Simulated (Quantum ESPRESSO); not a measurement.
```xyz
8
Lattice="-2.7995 2.7995 3.3528 2.7995 -2.7995 3.3528 2.7995 2.7995 -3.3528" Properties=species:S:1:pos:R:3 pbc="T T T"
K      0.0000     0.0000     5.0293
K      0.0000     0.0000     1.6764
H      0.0000     2.7995     0.0000
H      2.7995     0.0000     0.0000
F      1.9929    -0.8066     3.3528
F      0.8066     3.6060     0.0000
F      0.8066     1.9929     3.3528
F      1.9929     0.8066     0.0000
```
The cell comes from the Materials Project (a computed structure). It is KHF2 in I4/mcm; whether this form has been observed was not checked. Stability against distortions was not tested. Forces on the atoms reach 0.11 eV/Å at this level.

A lattice sum over point charges, one formal value an element (K +1, H +1, F -1), with no Sternheimer factor, costs far less than a self-consistent run. Taken along the main axis of each site's self-consistent tensor, it gives:

```json
[
 {"site": "H (atoms 3, 4)", "V along that axis, point charges (a.u.)": "-0.386"},
 {"site": "F (atoms 5, 6, 7, 8)", "V along that axis, point charges (a.u.)": "0.167"}
]
```

Problem. How do the values of the PAW reconstruction of the field gradient on a scalar-relativistic PBE ground state (a modified build of Quantum ESPRESSO, JTH datasets) compare?

Solution. 
```tsv
site	Vzz, PAW (a.u.)	PAW over point charges
H	0.084	-0.2
F	1.030	6.2
```
Along that axis the sign differs on H.  Cores are frozen. Against all-electron runs on small test molecules, this scheme's |Vzz| missed by −3 to +1 % on H, −6 to +4 % (−29 % in KF) on F.
